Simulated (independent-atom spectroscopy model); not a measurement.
# X-ray reflectivity of In / Al₂O₃

Calculated: specular X-ray reflectivity by Parratt recursion with Névot-Croce roughness and Henke factors; no beam divergence or background; θ is the grazing angle of incidence, not 2θ. Photon energy 8047.8 eV; layers from the top.

| layer | density (g/cm³) | thickness (nm) | roughness of its top (nm) |
| --- | --- | --- | --- |
| In | 6.46 | 2.88 | 0.43 |
| Al₂O₃ | 3.95 | substrate | 0.65 |

(θ (°), log₁₀ R): (0.100, -0.02), (0.150, -0.04), (0.200, -0.05), (0.250, -0.08), (0.300, -0.54), (0.350, -1.02), (0.400, -1.29), (0.450, -1.50), (0.500, -1.67), (0.550, -1.83), (0.600, -1.97), (0.650, -2.11), (0.700, -2.24), (0.750, -2.36), (0.800, -2.49), (0.850, -2.61), (0.900, -2.74), (0.950, -2.86), (1.000, -2.99), (1.050, -3.12), (1.100, -3.25), (1.150, -3.38), (1.200, -3.52), (1.250, -3.65), (1.300, -3.78), (1.350, -3.91), (1.400, -4.03), (1.450, -4.15), (1.500, -4.25), (1.550, -4.35), (1.600, -4.43), (1.650, -4.51), (1.700, -4.57), (1.750, -4.63), (1.800, -4.68), (1.850, -4.73), (1.900, -4.79), (1.950, -4.84), (2.000, -4.89), (2.050, -4.95), (2.100, -5.01), (2.150, -5.07), (2.200, -5.14), (2.250, -5.21), (2.300, -5.29), (2.350, -5.36), (2.400, -5.44), (2.450, -5.52), (2.500, -5.61), (2.550, -5.69), (2.600, -5.78), (2.650, -5.86), (2.700, -5.95), (2.750, -6.04), (2.800, -6.12), (2.850, -6.21), (2.900, -6.29), (2.950, -6.37), (3.000, -6.45), (3.050, -6.53)

The reflectivity stays below one half from 0.3° on. Away from its ends the grid shows no minima deeper than 0.02 in log₁₀ R, and log₁₀ R is -6.5 at 3.05°.
